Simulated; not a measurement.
SrSnO₃ (cubic perovskite, Pm-3m) at seven volumes, the unnamed program at the HSE06 level (PAW), scaled uniformly. One row is withheld.

```json
[
 {"V (Å³/atom)": "12.131", "P (GPa)": "19.61"},
 {"V (Å³/atom)": "12.531", "P (GPa)": "11.95"},
 {"V (Å³/atom)": "12.931", "P (GPa)": "5.48"},
 {"V (Å³/atom)": "13.331", "P (GPa)": "-0.01"},
 {"V (Å³/atom)": "13.731", "P (GPa)": "?"},
 {"V (Å³/atom)": "14.131", "P (GPa)": "-8.54"},
 {"V (Å³/atom)": "14.531", "P (GPa)": "-11.84"}
]
```

Task: Fit the shown pressures and predict the withheld one.

Result: P = (3/2)B₀(x^(7/2) − x^(5/2))[1 + (3/4)(B′ − 4)(x − 1)] with x = (V₀/V)^(2/3). Least squares on the six rows gives V₀ = 13.331 Å³/atom, B₀ = 167 GPa, B′ = 4.58. At V = 13.731, x = 0.9805 and P = -4.61 GPa. The run itself gave -4.64 GPa.

A made-up cell: these elements were put on the sites of a structure type; the Crystallography Open Database files this formula in space group No. 221, but the cells were not matched. Whether it is the stable phase at ambient conditions was not checked. The cell was relaxed with HSE06 under the symmetry of its start; its stability against distortions is not shown here. Spin–orbit coupling is left out wherever it is not named.

Potentials: the later of the program's two PAW sets.
